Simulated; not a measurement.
# Co3S4: predicting SCF behaviour

System: Co3S4, a measured crystal structure (space group Fd-3m); the cell holds 14 atoms. Sizeable forces remain on the atoms, so the positions aren't those of the computed minimum. Source: COD entry 1011005, which need not be the ambient phase.

```
Co S
1.0
     0.00000    4.70050    4.70050
     4.70050    0.00000    4.70050
     4.70050    4.70050    0.00000
Co S
6 8
Direct
  0.50000 0.50000 0.50000
  0.75000 0.75000 0.75000
  0.12500 0.12500 0.12500
  0.62500 0.12500 0.12500
  0.12500 0.12500 0.62500
  0.12500 0.62500 0.12500
  0.36500 0.36500 0.36500
  0.34500 0.88500 0.88500
  0.36500 0.36500 0.90500
  0.88500 0.34500 0.88500
  0.90500 0.36500 0.36500
  0.88500 0.88500 0.88500
  0.36500 0.90500 0.36500
  0.88500 0.88500 0.34500
```

Numbers behind element symbols give the atom's place in this list.

Method: DFT, PBE, PAW, plane waves, scalar-relativistic.

```json
{
 "Plane-wave cutoff": "420 eV",
 "k-point mesh": "3×3×3 (Γ-centred)",
 "Occupations": "Fermi–Dirac smearing, 0.05 eV",
 "Spin": "off"
}
```

The starting density is a sum of atomic densities corrected by a trained network, so it is already close to self-consistency.

Spin is off, though the compound may be magnetic.

The search for lower states is off, and runs that name a mixer don't switch to direct minimisation.

(1) Change to cold smearing, width 2.0 eV (limit 80 iterations). Does it converge, and to what?

(2) Outcome with Broyden, β 0.7, preconditioner local Kerker (limit 80 iterations)?

(3) What happens with fixed occupations (limit 80 iterations)?

(4) What happens with Broyden, β 0.5, history 3, no preconditioner (limit 80 iterations)?

(5) What happens with one k-point (Gamma), no switch to direct minimisation (limit 80 iterations)?

(6) Rank these settings by the iterations they needed, fewest first.
A. Anderson, β 0.5, history 12, no preconditioner
B. Broyden, β 0.7, preconditioner local Kerker
C. default SCF settings
D. Broyden, β 0.5, history 3, no preconditioner

Results:

(1) Converged in 9 iterations: free energy shifted by +185 meV/atom, zero-width estimate shifted by +139 meV/atom, so these numbers say nothing of the material, forces change by up to 0.097 eV/Å, pressure -0.3 GPa against -3.1.

(2) Converged in 11 iterations: the same free energy.

(3) Converged in 11 iterations: free energy shifted by +5.5 meV/atom, zero-width estimate shifted by +0.2 meV/atom, forces change by up to 0.063 eV/Å.

(4) Converged in 14 iterations: the same free energy.

(5) Converged in 9 iterations: free energy shifted by -71.9 meV/atom, forces change by up to 0.489 eV/Å, pressure -7.8 GPa against -3.1.

(6) C (9), A (10), B (11), D (14).

Cost: 7 timed runs behind this (inputs of 14 atoms) took 1.1 to 4.9 s of wall time each (median 4 s), on 2 threads of Arm Neoverse V1. Launch command: `dft run input.yaml --threads 2 --pin off --max-ram 5120MiB --backend cpu --events-out ev --progress --plain --runs-dir out`. The hosts were shared with other jobs. The program was a development build.
